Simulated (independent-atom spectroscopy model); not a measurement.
Calculated thin-foil intensities (RBEB ionisation, xraylib yields and rates) for an ideal detector. Only a fixed set of main lines is modelled (Kα, Kβ; from Sc Lℓ, Lη, Lα, Lβ1-4,6,15, Lγ1-3; from Gd Mα and Mβ, which are rough), and Siegbahn partners within 80 eV are merged at their weighted mean. Lines under 0.5 % are left out. Conditions: 200 keV beam, spectrum up to 40 keV.

Q: Every element of the compound shows at least one peak. Which elements are present, and in what ratio?

| energy (keV) | relative intensity |
| --- | --- |
| 0.525 | 100.0 |
| 1.582 | 2.0 |
| 1.649 | 0.76 |
| 1.773 | 81.0 |
| 1.806 | 51.0 |
| 1.834 | 25.5 |
| 1.872 | 21.9 |
| 1.943 | 3.0 |
| 7.387 | 2.2 |
| 8.391 | 47.4 |
| 8.724 | 0.57 |
| 9.525 | 3.2 |
| 9.612 | 0.53 |
| 9.672 | 21.2 |
| 9.819 | 4.0 |
| 9.960 | 8.4 |
| 11.285 | 4.0 |
| 11.646 | 1.8 |
| 14.142 | 29.8 |
| 15.832 | 4.7 |
| 16.085 | 0.61 |

In this model the signal per atom, relative to the largest, is 0.309 for the peak at 0.525, 0.630 for the peak at 1.806, 1.00 for the peak at 1.773.

A: SrWO₄. Assignments: 0.525 O Kα1,2, 1.582 Sr Lℓ, 1.649 Sr Lη, 1.773 W Mα1,2, 1.806 Sr Lα1,2, 1.834 W Mβ, 1.872 Sr Lβ1, 1.943 Sr Lβ3,4, 7.387 W Lℓ, 8.391 W Lα1,2, 8.724 W Lη, 9.525 W Lβ4, 9.612 W Lβ6, 9.672 W Lβ1, 9.819 W Lβ3, 9.960 W Lβ2,15, 11.285 W Lγ1, 11.646 W Lγ2,3, 14.142 Sr Kα1,2, 15.832 Sr Kβ1,3, 16.085 Sr Kβ2. Intensity over signal per atom gives O 100.0/0.309 ≈ 320, Sr 51.0/0.630 ≈ 81, W 81.0/1.00 ≈ 81, in the ratio 4 : 1 : 1.
